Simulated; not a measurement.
According to the unnamed program at the PBE+D3(BJ) level (PAW), Ti₃C₂O₂ in the trigonal phase (P-3m1; O on 2c, Ti on 2d, C on 2d, Ti on 1a) relaxes to a = 3.011 Å, c = 9.799 Å. O has 3 nearest neighbours from 1.96 Å (trigonal pyramidal); C has 6 nearest neighbours from 2.14 Å (octahedral). Its formation energy from the elements is -1.68 eV/atom, with no fitted shifts.

Electronic character: metallic (no gap). The magnetic state found is non-magnetic (starting moments vanished).

The start of the workflow was typed in or built on a structure type; neither database checked (COD, Materials Project) lists it. Whether it is the stable phase at ambient conditions was not checked. Symmetry was held in the PBE+D3(BJ) relaxation; whether a distortion lowers the energy is not shown. The workflow began spin-polarised and lost its moments. The compound may be a true metal, but semilocal functionals without U, or a wrong spin order, can also close a gap. The references are the lowest solids computed at this level, not always the standard phases (solids in place of the gases).

Potentials: the later of the program's two PAW sets.
